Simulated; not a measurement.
According to r²SCAN+D4 in a plane-wave PAW code, WC$_{2}$ in the hexagonal phase (P6_3/mmc; W on 2c, C on 4f) relaxes to a = 3.254 Å, c = 9.388 Å. Against the elements it lies at 1.30 eV/atom, with no fitted shifts.

Electronic character: metallic (no gap). Gap from r²SCAN+D4 with spin–orbit coupling: none (metallic).

An equation-of-state fit gives a bulk modulus of 27.6 GPa. Bader charges are W +1.97, C -0.99 e.

The start of the workflow was typed in or built on a structure type; neither database checked (COD, Materials Project) lists it. Its standing as an ambient phase is unchecked. The cell was relaxed with r²SCAN+D4 under the symmetry of its start; whether a distortion lowers the energy is not shown. No spin polarisation was allowed. Its formation energy is positive at this level, so the cell may be metastable or incomplete. The references are the lowest solids computed at this level, not always the standard phases. Spin–orbit coupling is left out wherever it is not named.

Potentials: the earlier of the program's two PAW sets. The files were generated under PBE; for other functionals the program regenerates the frozen cores, and for LDA and PBEsol the local potential too.
